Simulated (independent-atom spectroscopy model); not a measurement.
**Angle-resolved photoemission from 1.1 nm Sc on SiO₂**

Calculated: angle-resolved photoelectron peak ratio of a uniform film on a substrate, with effective attenuation lengths from TPP-2M inelastic mean free paths (nominal band gaps) corrected for elastic scattering by the single-scattering albedo, Dirac-Hartree-Slater cross sections, magic-angle geometry in the dipole approximation. Angles are from the surface normal. Film Sc (2.65 g/cm³) on SiO₂ (2.2 g/cm³), photon energy 1253.6 eV, peaks Sc 2p3/2 (film) and O 1s (substrate).

Attenuation lengths: 2.02 nm for the film peak in the film, 1.75 nm for the substrate peak in the film and 2.05 nm in the substrate.

The ratio is R = R∞·[1 − exp(−d/(L_f cos θ))]/exp(−d/(L_s cos θ)), with L_f and L_s the first two lengths and R∞ = 1.160 the ratio of the bulk signals, which holds the third.

```tsv
emission angle (°)	film/substrate ratio
0	0.913
10	0.932
20	0.996
30	1.12
40	1.34
45	1.51
50	1.76
55	2.13
```
